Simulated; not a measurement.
Question: Monolayer MoTe₂ (trimerised 1T (√3×√3)-type, P31m in the vacuum cell, 9 atoms) is relaxed with DFT-PBE with PAW potentials. What in-plane lattice and thickness result?

Answer: a = 6.211 Å; 3.83 Å between the outermost nuclei.

Electronic character: metallic. Work function: 4.51 from the upper, 4.35 eV from the lower vacuum level. Step of the vacuum level across the layer: 0.16 eV. Gap with spin–orbit coupling: none.

The layer was typed in or built on a layer type; whether it exists free-standing was not checked. The PBE relaxation kept the symmetry of its start; its stability against distortions is not shown here. The run is not spin-polarised. Scalar-relativistic: spin–orbit coupling is off unless named, which matters more the heavier the elements.

Potentials: the later of the program's two PAW sets.
